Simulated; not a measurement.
## RbLuSe₂: stiffness from a series of strains

```yaml
crystal:
  lattice:
    - [2.06470, 1.19206, 7.87133]
    - [-2.06470, 1.19206, 7.87133]
    - [0.00000, -2.38411, 7.87133]
  atoms:
    - { symbol: Rb, position: [0.00000, 0.00000, 0.00000] }
    - { symbol: Lu, position: [0.50000, 0.50000, 0.50000] }
    - { symbol: Se, position: [0.23179, 0.23179, 0.23179] }
    - { symbol: Se, position: [0.76821, 0.76821, 0.76821] }
```

Atoms are numbered in the order listed.

Conventional cell: a = 4.129 Å, b = 4.129 Å, c = 23.614 Å, α = 90.00°, β = 90.00°, γ = 120.00°. Around Rb (atom 1) lie 6 Se at 3.38 Å. Lu (atom 2) is surrounded by 6 Se at 2.84 Å. Se (atom 3) has 3 Lu at 2.84 Å as nearest neighbours.

Structure: COD 4318778, as refined from experiment and not relaxed.

No spin–orbit coupling, which matters for the heavy atoms here.

Level of theory: DFT, PBEsol, all-electron LAPW, scalar-relativistic.

Sampling and basis: a Γ-centred 7×7×7 k mesh, Fermi–Dirac smearing of 0.03 eV, basis error target 1 meV/atom, no spin polarisation.

The strain is applied along the Cartesian axes of the cell as listed (the other components stay zero). Fractional coordinates are held (clamped ions).

σ is the change of stress from the unstrained cell, whose pressure is -1.10 GPa (positive in compression); in σ tension is positive, so slopes are stress–strain coefficients at that pressure.

Only quantities that a quadratic follows smoothly over the whole series are listed; rougher ones are left out.

```tsv
εxx = εyy	σzz (GPa)	σxx (GPa)
-0.0200	-1.29	-2.26
0.0000	0.00	0.00
0.0100	0.54	1.00
0.0200	1.02	1.91
```

Task: Fit the series and read off the stiffness at zero strain.

Result: Least-squares fits y = p0 + p1 x + p2 x² to the rows give σzz (GPa): p1 = 57.7, p2 = -330; σxx (GPa): p1 = 104, p2 = -440. So C13 + C23 = 58 GPa and C11 + C12 = 104 GPa, for these axes.

Task: One run, at εxx = εyy = -0.0100, is withheld. Predict its row.

Result: The fits give -0.61, -1.09; the run gave -0.61, -1.08.

Run times: 5 timed runs behind this (inputs of 4 atoms) needed 78 s to 2.5 min of wall time each (median 83 s), on one thread of Arm Neoverse V1 or Arm Neoverse V2. Launch command: `dft run input.yaml --threads 1 --pin off --max-ram 4096MiB --backend cpu --events-out ev --progress --plain --runs-dir out`. The hosts were shared, so the times are rough. The program was a development build.
